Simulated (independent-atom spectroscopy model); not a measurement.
**Angle-resolved photoemission from 1.6 nm MgO on Al₂O₃**

Calculated: angle-resolved photoelectron peak ratio of a uniform film on a substrate, with effective attenuation lengths from TPP-2M inelastic mean free paths (nominal band gaps) corrected for elastic scattering by the single-scattering albedo, Dirac-Hartree-Slater cross sections, magic-angle geometry in the dipole approximation. Angles are from the surface normal. Film MgO (3.54 g/cm³) on Al₂O₃ (3.95 g/cm³), photon energy 5414.7 eV, peaks Mg 1s (film) and Al 1s (substrate).

Attenuation lengths: 7.22 nm for the film peak in the film, 6.83 nm for the substrate peak in the film and 6.94 nm in the substrate.

The ratio is R = R∞·[1 − exp(−d/(L_f cos θ))]/exp(−d/(L_s cos θ)), with L_f and L_s the first two lengths and R∞ = 0.8700 the ratio of the bulk signals, which holds the third.

| emission angle (°) | film/substrate ratio |
| --- | --- |
| 0 | 0.218 |
| 10 | 0.222 |
| 20 | 0.234 |
| 30 | 0.257 |
| 40 | 0.297 |
| 45 | 0.326 |
| 50 | 0.365 |
| 55 | 0.419 |
